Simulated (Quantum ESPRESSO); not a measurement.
```xyz
8
Lattice="2.9646 0.0000 0.0000 0.0000 4.3336 0.0000 0.0000 0.0000 4.9001" Properties=species:S:1:pos:R:3 pbc="T T T"
H      1.4823     1.3220     0.0919
H      0.0000     3.0115     2.5419
O      0.0000     2.1883     3.1510
O      1.4823     2.1453     0.7010
O      0.0000     4.2954     1.7163
O      1.4823     0.0381     4.1663
Ga     1.4823     0.9740     2.4562
Ga     0.0000     3.3596     0.0061
```

The geometry is that of Materials Project entry mp-23803, symmetrised and not relaxed again.

Q: What does LDA (Quantum ESPRESSO, PseudoDojo norm-conserving, 84 Ry, no spin-orbit coupling) give for the electronic structure near the Fermi level?

A: The LDA gap is direct, 3.38 eV at Γ. Another valence extremum on the path lies within 0.02 eV, too close to call. Spin-orbit splittings are left out.

The structure is a Materials Project entry; no match was found in the copy of COD used, and its stability was not checked.

Letters of k points follow the standard setting of the lattice, whose axes may be ordered differently from the printed cell.
